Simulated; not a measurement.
GaN:
Space group P4₂/mnm (No. 136); a = 5.535 Å, b = 5.535 Å, c = 3.214 Å, α = 90.00°, β = 90.00°, γ = 90.00°

```tsv
atom	site	symmetry	x	y	z
Ga	4g	m.2m	0.1794	0.1794	0.5000
N	4f	m.2m	0.3178	0.3178	0.0000
```

Relaxed at zero pressure with the unnamed program at the PBE level (PAW).

Task: The volume is lowered by 3 % and shape and atoms relax at that volume. What pressure results, and how do the axes share the change?

Result: 5.2 GPa; a -1.2 %, b -1.2 %, c -0.7 %; the energy rises by 6 meV/atom.

Task: The gap sampled on the k-mesh is 1.74 eV before. And after?

Result: 1.92 eV.

Task: Give the new structure.

Result: 
Space group P4₂/mnm (No. 136); a = b = 5.471 Å, c = 3.192 Å, α = β = γ = 90.00°

| atom | site | symmetry | x | y | z |
|---|---|---|---|---|---|
| Ga | 4g | m.2m | 0.1796 | 0.1796 | 0.5000 |
| N | 4f | m.2m | 0.3172 | 0.3172 | 0.0000 |

The phase is kept; no other phase was compared at this pressure.

Space group P4_2/mnm. The start of the workflow was typed in or built on a structure type; neither database checked (COD, Materials Project) lists it. It is not the phase usual at ambient conditions (space group No. 186, 216). Symmetry was held in the PBE relaxation; whether a distortion lowers the energy is not shown. Scalar-relativistic: spin–orbit coupling is off unless named, which matters more the heavier the elements.

Potentials: the earlier of the program's two PAW sets.
